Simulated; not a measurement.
Level of theory: DFT PBE, scalar-relativistic, plane waves, PAW. No spin polarisation.

A search for Nb₂PdS₅ relaxed 18 candidates briefly (structure types from databases with the species swapped, cells proposed by chemical analogy and random cells on Wyckoff sites, of up to 16 atoms) and refined the best few.

Formation energies are uncorrected and refer to the elements' standard structures at the same level.

Task: Which structure came out lowest?

Result: Space group C2/m (No. 12), monoclinic, a = 12.559 Å, b = 3.304 Å, c = 15.755 Å, β = 107.6°. Nb on its first site is surrounded by 6 S at 2.47–2.48 Å and 2 Pd at 3.19 Å; Nb on its second site is surrounded by 7 S at 2.49–2.73 Å and 1 Pd at 3.05 Å; around Pd on its first site lie 4 S at 2.46 Å and 2 Nb at 3.05 Å; Pd on its second site is surrounded by 4 S at 2.35 Å and 4 Nb at 3.19 Å; S on its first site has 2 Pd at 2.46 Å and 3 Nb at 2.60–2.73 Å; 4 more sites not described. It came from a cell proposed by chemical analogy (C2/m). The next of the refined candidates lies 74 meV/atom higher. Its energy over the elements is −0.91 eV/atom, and it has no gap on the mesh. Its phonons weren't computed.

```cif
data_structure
_symmetry_space_group_name_H-M 'C2/m'
_symmetry_Int_Tables_number 12
_cell_length_a 12.5589
_cell_length_b 3.3038
_cell_length_c 15.7553
_cell_angle_alpha 90.000
_cell_angle_beta 107.618
_cell_angle_gamma 90.000
_cell_volume 623.05
loop_
_atom_site_label
_atom_site_type_symbol
_atom_site_symmetry_multiplicity
_atom_site_Wyckoff_symbol
_atom_site_fract_x
_atom_site_fract_y
_atom_site_fract_z
_atom_site_occupancy
Nb1 Nb 4 i 0.93051 0.50000 0.81817 1
Nb2 Nb 4 i 0.85516 0.00000 0.62428 1
Pd1 Pd 2 c 0.00000 0.00000 0.50000 1
Pd2 Pd 2 a 0.00000 0.00000 0.00000 1
S1 S 4 i 0.85328 0.50000 0.49642 1
S2 S 4 i 0.66908 0.50000 0.11657 1
S3 S 4 i 0.92074 0.00000 0.11730 1
S4 S 4 i 0.74327 0.00000 0.30830 1
S5 S 4 i 0.00574 0.50000 0.69048 1
```

It is the lowest that this search found, not a proven ground state; larger cells weren't tried, and a mixture of other phases may lie lower. The reference form of S is held partly by dispersion forces, which this level lacks. The runs of the search kept here took about 200 CPU minutes on Arm Neoverse V2, a shared host. Some candidate types were left out of the draw beforehand, so a known form may be missing.
